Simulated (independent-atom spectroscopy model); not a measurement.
## X-ray reflectivity of Ag / Fe / TiO₂ / Pd / InP

Simulated: specular X-ray reflectivity by Parratt recursion with Névot-Croce roughness and Henke factors; no beam divergence or background; θ is the grazing angle of incidence, not 2θ. Photon energy 17479.3 eV; layers from the top.

```
layer  density (g/cm³)  thickness (nm)  roughness of its top (nm)
   Ag             10.3             2.5                       0.67
   Fe             7.59            15.4                       0.74
 TiO₂             3.92            5.46                       0.39
   Pd            11.46            21.3                       0.53
  InP             4.81       substrate                       0.78
```

```
θ (°)  log₁₀ R
 0.06    -0.01
 0.07    -0.01
 0.08    -0.01
 0.09    -0.01
  0.1    -0.01
 0.11    -0.02
 0.12    -0.02
 0.13    -0.02
 0.14    -0.03
 0.15    -0.04
 0.16    -0.05
 0.17    -0.10
 0.18    -0.33
 0.19    -0.10
  0.2    -0.18
 0.21    -0.67
 0.22    -0.68
 0.23    -0.91
 0.24    -0.58
 0.25    -0.59
 0.26    -1.10
 0.27    -2.87
 0.28    -2.11
 0.29    -2.49
  0.3    -1.44
 0.31    -1.17
 0.32    -1.33
 0.33    -1.92
 0.34    -2.31
 0.35    -2.06
 0.36    -2.43
 0.37    -2.72
 0.38    -2.02
 0.39    -1.89
  0.4    -2.19
 0.41    -3.17
 0.42    -2.77
 0.43    -2.43
 0.44    -2.57
 0.45    -2.69
 0.46    -2.39
 0.47    -2.27
 0.48    -2.45
 0.49    -3.06
  0.5    -4.42
 0.51    -3.24
 0.52    -3.07
 0.53    -3.00
 0.54    -2.75
 0.55    -2.57
 0.56    -2.60
 0.57    -2.86
 0.58    -3.47
 0.59    -4.78
  0.6    -4.24
 0.61    -3.89
 0.62    -3.49
 0.63    -3.17
 0.64    -3.06
 0.65    -3.17
```

The reflectivity stays below one half from 0.21° on. Away from its ends the grid shows 10 minima deeper than 0.02 in log₁₀ R, and log₁₀ R is -3.2 at 0.65°.
